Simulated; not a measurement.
An input:

Input:
```yaml
crystal:
  lattice:
    - [5.3317237448, 0.0, 0.0]
    - [0.0, 5.3317237448, 0.0]
    - [0.0, 0.0, 3.2525525698]
  atoms:
    - { symbol: Zr, position: [0.2960609011, 0.2960609011, 0.0] }
    - { symbol: Zr, position: [0.7039390989, 0.7039390989, 0.0] }
    - { symbol: Zr, position: [0.2039390989, 0.7960609011, 0.5] }
    - { symbol: Zr, position: [0.7960609011, 0.2039390989, 0.5] }
    - { symbol: N, position: [0.0, 0.0, 0.0] }
    - { symbol: N, position: [0.5, 0.5, 0.5] }
kpoints:
  mp_grid: { grid: [8, 8, 13] }
  band_path:
    path:
      - [[0.0, 0.0, 0.0], [0.0, 0.5, 0.0], [0.5, 0.5, 0.0], [0.0, 0.0, 0.0], [0.0, 0.0, 0.5], [0.0, 0.5, 0.5], [0.5, 0.5, 0.5], [0.0, 0.0, 0.5]]  # Γ-X-M-Γ-Z-R-A-Z
      - [[0.0, 0.5, 0.0], [0.0, 0.5, 0.5]]  # X-R
      - [[0.5, 0.5, 0.0], [0.5, 0.5, 0.5]]  # M-A
    npoints: 12
basis: { xc_grid: 2 }
hamiltonian:
  xc: lda
  pseudopotentials: { kind: paw }
scf:
  n_extra_bands: 12
  convergence: { dr2_threshold: 0.0000000001 }
  occupations: { method: gaussian, width: 0.05 }
checkpoint: { write: metal.run }
output:
  forces: true
  stress: true
  eigenvalues: true
  cutoff_correction: 700 eV
  dos:
    e_range: [-15.0, 12.0]
    de: 0.05
    nscf_kmesh: { grid: [12, 12, 19] }
    projected: { site_lists: { cell: [N, Zr] } }
```

Task: How many symmetry operations and irreducible k-points will the run report?

Result: 16 operations, 105 of 832 k-points.

Task: With a cutoff of 420 eV, how many plane waves at Γ?

Result: 1819.

It took around 60 core-seconds (rough) on shared server cores.

Space group P4_2/mnm (anti-rutile). The first step of the workflow began from a Materials Project structure, measured or hypothetical; the Crystallography Open Database copy checked does not list it. Whether it is the stable phase at ambient conditions was not checked. The cell was relaxed with LDA under the symmetry of its start; of distortions, only those at the zone centre were tested. No spin polarisation was allowed.

Potentials: the later of the program's two PAW sets.

The program is a plane-wave DFT code.
